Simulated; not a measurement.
The end point of a relaxation of ScAl₃. Space group Pm-3m (No. 221), Cu3Au type. Computed with r2SCAN (plane waves to 500 eV, PAW, scalar-relativistic).

```cif
data_Al3Sc
_chemical_formula_sum 'Sc1 Al3'
_space_group_name_H-M_alt 'P 1'
_space_group_IT_number 1
_cell_length_a 4.08581
_cell_length_b 4.08581
_cell_length_c 4.08581
_cell_angle_alpha 90.000
_cell_angle_beta 90.000
_cell_angle_gamma 90.000
loop_
_space_group_symop_operation_xyz
  'x, y, z'
loop_
_atom_site_label
_atom_site_type_symbol
_atom_site_fract_x
_atom_site_fract_y
_atom_site_fract_z
_atom_site_occupancy
Sc1 Sc 0.50000 0.50000 0.50000 1
Al1 Al 0.50000 0.00000 0.00000 1
Al2 Al 0.00000 0.50000 0.00000 1
Al3 Al 0.00000 0.00000 0.50000 1
```

Volume per atom: 17.05 Å³
Band gap: no gap (metallic)
Density of states at the Fermi level: about 0.25 states/eV/atom (0.05 eV Fermi–Dirac broadening, 11×11×11 k-mesh)
Shortest distances: Al–Sc 2.89 Å; Al–Al 2.89 Å
k-mesh: 11×11×11

Band energies at high-symmetry points (eV from the Fermi level; labels of this space group; no spin-orbit coupling), from −5 eV up to 1.1 eV:

| point | energies |
|---|---|
| Γ | -2.71 -2.71 -2.01 -2.01 -2.01 |
| X | -1.85 -1.85 -1.58 0.98 0.98 |
| M | -4.69 -0.56 -0.56 |
| R | -5.00 -5.00 -5.00 -4.83 -3.28 -3.28 -3.28 1.08 |

No spin polarisation in the result.

The run could not lose the symmetry of its start.
